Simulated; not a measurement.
Here is the system:

BN (rock salt, Fm-3m), a = 3.503 Å, b = 3.503 Å, c = 3.503 Å, α = 90.00°, β = 90.00°, γ = 90.00°; the cell used has 2 atoms.

This is the PBE-relaxed structure.

Problem. All from the unnamed program at the PBE level (PAW), unless another level is named. Predict the Bader charges.

Solution. N -1.97, B +1.97 e.

Problem. And the Born charges (a third of the trace)?

Solution. N -3.89, B +3.89 e.

Problem. Give the electronic dielectric constant ε∞ (DFPT).

Solution. 8.67.

The cell is a constructed one: a structure type filled with these elements; neither database checked (COD, Materials Project) lists it. It is not the phase usual at ambient conditions (space group No. 186, 194, 216). The PBE relaxation kept the symmetry of its start. At this level the phase is dynamically unstable (imaginary phonons).

Potentials: the later of the program's two PAW sets.
